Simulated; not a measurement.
An unnamed-code run. Input:

Unnamed-code input:
```yaml
crystal:
  lattice:
    - [-2.5101888001, 2.5101888001, 2.5101888001]
    - [2.5101888001, -2.5101888001, 2.5101888001]
    - [2.5101888001, 2.5101888001, -2.5101888001]
  atoms:
    - { symbol: Ba, position: [0.0, 0.0, 0.0] }
kpoints:
  mp_grid: { grid: [12, 12, 12] }
  band_path:
    path:
      - [[0.0, 0.0, 0.0], [0.5, -0.5, 0.5], [0.0, 0.0, 0.5], [0.0, 0.0, 0.0], [0.25, 0.25, 0.25], [0.5, -0.5, 0.5]]  # Γ-H-N-Γ-P-H
      - [[0.25, 0.25, 0.25], [0.0, 0.0, 0.5]]  # P-N
    npoints: 18
basis: { xc_grid: 2 }
hamiltonian:
  xc: pbe
  pseudopotentials: { paw: { folder: ./paw }, kind: paw }
scf:
  n_extra_bands: 8
  convergence: { dr2_threshold: 0.0000000001 }
  occupations: { method: gaussian, width: 0.1 }
checkpoint: { write: metal.run }
output:
  forces: true
  stress: true
  eigenvalues: true
  cutoff_correction: 700 eV
  dos:
    e_range: [-15.0, 12.0]
    de: 0.05
    nscf_kmesh: { grid: [18, 18, 18] }
    projected: { site_lists: { cell: [Ba] } }
```

Output (shortened):

```
Pseudopotentials: kind: paw
Pseudopotential: Ba, paw, valence charge 10
Functional definition: PBE
Crystal: 1 atoms, lattice volume = 63.267 Å³
Basis set: ecut = 420 eV, 1253 PW (Γ), exchange–correlation on 60×60×60 points (8 copies of the dense FFT grid, shifted against one another)
Bands: 13, of which v1, the nominal top of the filled ones, is band 5 counted from 1 (4 counted from 0)
Symmetry: 48 space group operations
Space group: Im-3m (ITA 229), of the structure as read, at distance tolerance 4.0e-5 Å
k-points: 72 of 1728
Initial density: superposition of atomic densities (chi_scale 0.1, normalization cell)
Initial wavefunctions: pseudopotential atomic-orbital guess
Eigensolver: davidson
Functional: x = pbe(κ = 0.804, μ = 0.2195149727645171), c = pbe(β = 0.06672455060314922)
SCF iter   1: F=—  HF=-5949.696117 eV  |F-HF|=—  |Δ(HF+E_count)|=         —  Δρ=4.76e-3  dr2=1.02e-2  ethr=3.10e-3  ⟨swp⟩=7.7  Hψ=7941  notcnv=0  defer=10
all-band conjugate gradients solve this SCF's bands
preconditioner: auto → Kerker (q_TF=auto, 2.006 Å⁻¹)
SCF iter   2: F=—  HF=-5949.699887 eV  |F-HF|=—  |Δ(HF+E_count)|=   3.77e-3  Δρ=2.98e-3  dr2=4.51e-3  ethr=1.02e-4  ⟨swp⟩=1.0  Hψ=1512  notcnv=0  defer=25
SCF iter   3: F=—  HF=-5949.703211 eV  |F-HF|=—  |Δ(HF+E_count)|=   3.32e-3  Δρ=5.11e-4  dr2=1.76e-4  ethr=4.51e-5  ⟨swp⟩=2.8  Hψ=1022  notcnv=0  defer=25
SCF iter   4: F=—  HF=-5949.703286 eV  |F-HF|=—  |Δ(HF+E_count)|=   7.47e-5  Δρ=1.38e-4  dr2=1.46e-5  ethr=1.76e-6  ⟨swp⟩=2.9  Hψ=1084  notcnv=0  defer=25
SCF iter   5: F=—  HF=-5949.703294 eV  |F-HF|=—  |Δ(HF+E_count)|=   8.15e-6  Δρ=3.91e-5  dr2=9.67e-7  ethr=1.46e-7  ⟨swp⟩=2.9  Hψ=1022  notcnv=0  defer=25
SCF iter   6: F=—  HF=-5949.703293 eV  |F-HF|=—  |Δ(HF+E_count)|=   6.90e-7  Δρ=1.28e-5  dr2=1.16e-7  ethr=9.67e-9  ⟨swp⟩=1.1  Hψ=742  notcnv=0  defer=25
SCF iter   7: F=—  HF=-5949.703293 eV  |F-HF|=—  |Δ(HF+E_count)|=   1.10e-8  Δρ=2.64e-6  dr2=4.44e-9  ethr=1.16e-9  ⟨swp⟩=2.0  Hψ=1016  notcnv=0  defer=25
SCF iter   8: F=-5949.703293 eV  HF=-5949.703293 eV  |F-HF|=3.64e-12  |Δ(HF+E_count)|=   2.50e-9  Δρ=1.93e-7  dr2=3.26e-11  ethr=1.00e-12  ⟨swp⟩=7.8  Hψ=5910  notcnv=0
SCF 1 converged in 8 iterations: F = -5949.703293 eV  dr2 = 3.26e-11
NSCF: frozen V_eff on 110 k-points
NSCF: frozen V_eff on 195 k-points
SCF converged after 8 iterations
Free energy (F): -5949.703293 eV
Harris-Foulkes:  -5949.703293 eV  (|F-HF|=3.64e-12)
Internal energy: -5949.696857 eV  (E = F + TS)
E sigma→0 (E₀):  -5949.700075 eV
Entropy (-TS):   -0.006436 eV (-6.436 meV/atom)
Estimated correction to a cutoff of 700 eV: -0.000457 eV
Fermi energy:    5.810083 eV
--- Per-component energies (eV) ---
  E_band       = -85.159553
  E_kinetic    = 156.951312
  E_local      = -404.965956  (includes V_loc(G=0)·N_el)
  E_nonlocal   = 93.228786
  E_hartree    = 118.528869
  E_xc         = -196.124732
  E_vxc        = -125.422204  (∫ρ·V_xc dr)
  E_paw        = -5195.405472  (= ΣΔE_a)
  E_vpaw       = -42.009307  (= ΣTr[D̂ρ^β])
  E_aug_tail   = -0.000002  (compensation charges beyond the density's cutoff)
  E_ewald      = -521.909662
  E_smearing   = -0.006436  (= −TS)
  E_closure    =  0.000000  (closes the sum)
  Σ components = -5949.703293   (vs F -5949.703293, Δ=0.00e0)
  [band-id]    e_kinetic+e_local+e_nonlocal+2·e_hartree+e_vxc+e_vpaw+e_augmentation_tail = -85.159633   (vs E_band -85.159553, Δ=-7.99e-5)
--- Forces (eV/Å), atoms counted from 1 ---
  atom   1  Ba     0.00000000     0.00000000     0.00000000
  max |Σ_I F_I| component: 0.0 eV/Å
--- Stress (GPa, compression-positive) ---
       -0.000104       0.000000       0.000000
        0.000000      -0.000104       0.000000
        0.000000       0.000000      -0.000104
  P = ⅓ Tr σ = -0.0001 GPa (-0.001 kbar)
  The stress holds the Pulay correction. Without it, at fixed plane waves, as pw.x and ABINIT print it: P = -0.0046 GPa
  The stress includes an estimate of the error left by incomplete SCF convergence (largest component 0.0001 GPa).
--- Band table (eV; the first three rows and the last of 72) ---
  k-point 0: bands = ["-23.0628", "-8.0133", "-8.0133", "-8.0133", "3.0758", "7.6481", "7.6481", "7.6481", "9.0427", "9.0427", "10.9026", "10.9026", "10.9026"]
  k-point 1: bands = ["-23.0600", "-8.0459", "-8.0233", "-8.0135", "3.2051", "7.5355", "7.5813", "7.7725", "8.8378", "9.0142", "11.0174", "11.0603", "11.2266"]
  k-point 2: bands = ["-23.0522", "-8.1333", "-8.0506", "-8.0140", "3.5676", "7.2710", "7.3115", "8.1389", "8.6733", "8.9787", "11.2648", "11.4382", "11.7703"]
  k-point 71: bands = ["-22.9887", "-8.3285", "-8.3285", "-8.3285", "5.2825", "5.2825", "9.8265", "9.8265", "9.8265", "10.5330", "10.5330", "10.5330", "11.7583"]
  band table: 13 of 13 bands, residual norms ≤ 1.0e-3 eV
```

Cost: roughly 11 core-seconds on shared cores.

The PBE relaxation kept the symmetry of its start. Scalar-relativistic: spin–orbit coupling is off unless named, which matters more the heavier the elements.

Potentials: the earlier of the program's two PAW sets.

The unnamed code is a plane-wave DFT program.
